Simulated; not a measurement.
**Question.** Band gap from PBE minus that from r²SCAN (eV), each on its own relaxed cell (plane waves, PAW; no spin–orbit coupling, no Hubbard U), over 39 phases of the class «layered and molecular crystals»: what sign and size do you expect?

**Answer.** Mean -0.35 eV, median -0.29 eV, mean absolute 0.43 eV; eight in ten lie between -0.95 and 0.24 eV, and 18 % are above zero.

Some cases that may be named, with their rank among the 39 from the lowest: Bi2Te3, R-3m (Bi on 6c, Te on 3a, Te on 6c) -0.37 eV (rank 17); SnSe2, CdI2 type -0.31 eV (rank 19); PtSe2, CdI2 type 0.26 eV (rank 38); MoS2, R3m (Mo on 3a, S on 3a, S on 3a) 0.30 eV (rank 39).

The phases are those computed here (of each formula those with measured values and the lowest at some level), not a balanced benchmark, and neither functional is the truth. Pairs that end in unlike spin orders or unlike minima (c/a over 6 % apart, 30 % for weakly bound crystals), magnets with 4f shells, solids of gases and phases set aside for tests are left out.

Some of the phases carry moments, in the orders computed and without U. Many are weakly bound layers, chains or molecules, and some relaxed far from the usual cell at some level.

Relaxed far from the usual cell of the phase: SnSe2, CdI2 type with PBE; PtSe2, CdI2 type with PBE and r²SCAN; MoS2, R3m with PBE. In these three PBE spreads the layers much further apart than r²SCAN does, so their gap differences reflect the cells as well as the functionals. Weakly bound layers, chains or molecules computed without a dispersion correction, so cells and soft constants are ill determined: Bi2Te3, R-3m (Bi on 6c, Te on 3a, Te on 6c) with PBE; Bi2Te3, R-3m (Bi on 6c, Te on 6c, Te on 3a) with r²SCAN; SnSe2, CdI2 type with PBE; SnSe2, CdI2 type with r²SCAN; PtSe2, CdI2 type with PBE; PtSe2, CdI2 type with r²SCAN; MoS2, R3m (Mo on 3a, S on 3a, S on 3a) with PBE; MoS2, R3m (Mo on 3a, S on 3a, S on 3a) with r²SCAN. All cells were relaxed under the symmetry of their starts (and spin orders); stability against distortions was not tested throughout. Named crystals with no word on spin ran without spin polarisation. Scalar-relativistic: spin–orbit coupling is off unless named, which matters more the heavier the elements.

Potentials: the later of the program's two PAW sets.

The program is a plane-wave DFT code.
